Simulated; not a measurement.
# Computed properties of TeMo

TeMo:
```
TeMo
1.0
    0.00000     2.74429     2.74429
    2.74429     0.00000     2.74429
    2.74429     2.74429     0.00000
Mo Te
1 1
Cartesian
  0.00000   0.00000   0.00000
  2.74429   2.74429   2.74429
```

Space group Fm-3m (No. 225), rock salt; conventional cell a = 5.4886 Å, b = 5.4886 Å, c = 5.4886 Å, α = 90.00°, β = 90.00°, γ = 90.00°.

Method: the unnamed program at the PBEsol level (PAW). The cell and atoms are relaxed at this level. Other levels are named where they apply.

Cell and energy:

```yaml
volume_per_atom: 20.67 Å³
density: 8.98 g/cm³
Formation energy from the elements (no fitted shifts): 0.88 eV/atom
```

Electronic structure:

```yaml
electronic_character: metallic (no gap)
Density of states at the Fermi level: 1.2 states/eV per atom (mean over ±0.08 eV)
Gap with spin–orbit coupling: none (metallic)
```

Mechanics:

```yaml
Bulk modulus (Birch–Murnaghan fit): 1290 kbar
Pressure derivative B′: 4.8
Elastic constants (relaxed ions, GPa): C11 = 304, C12 = 41.3, C44 = -62.9
mechanical_stability: unstable (C has a negative eigenvalue)
```

Phonons:

```yaml
highest_zone_centre_frequency: 125 cm⁻¹
zone_centre_stability: no imaginary mode at Γ
```

The start of the workflow was typed in or built on a structure type; neither database checked (COD, Materials Project) lists it. Its standing as an ambient phase is unchecked. Symmetry was held in the PBEsol relaxation. The run is not spin-polarised. Its formation energy is positive at this level, so the cell may be metastable or incomplete. As this level gives no gap, shear constants depend on the k-mesh and smearing (Fermi–Dirac, 0.1 eV here). As this level gives no gap, phonon frequencies hold no LO–TO term and depend on the k-mesh and smearing (Fermi–Dirac, 0.1 eV here). On the denser mesh and wider smearing of the elastic run this cell carries a stress of 0.6 GPa. The references are the lowest solids computed at this level, not always the standard phases. Spin–orbit coupling is left out wherever it is not named.

Potentials: the earlier of the program's two PAW sets. The files were generated under PBE; for other functionals the program regenerates the frozen cores, and for LDA and PBEsol the local potential too.
